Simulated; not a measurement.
### Question
GeTe (rock salt, Fm-3m) is relaxed with PBE (plane waves, PAW). What lattice parameters of the conventional cell result?

### Answer
a = 6.015 Å.

### Question
Is it a metal or does it have a gap at this level?

### Answer
A gap of 0.38 eV, direct.

This is a known high-temperature phase of the composition, computed here at zero pressure and temperature. Symmetry was held in the PBE relaxation; its stability against distortions is not shown here. Scalar-relativistic: spin–orbit coupling is off unless named, which matters more the heavier the elements.

Potentials: the later of the program's two PAW sets.
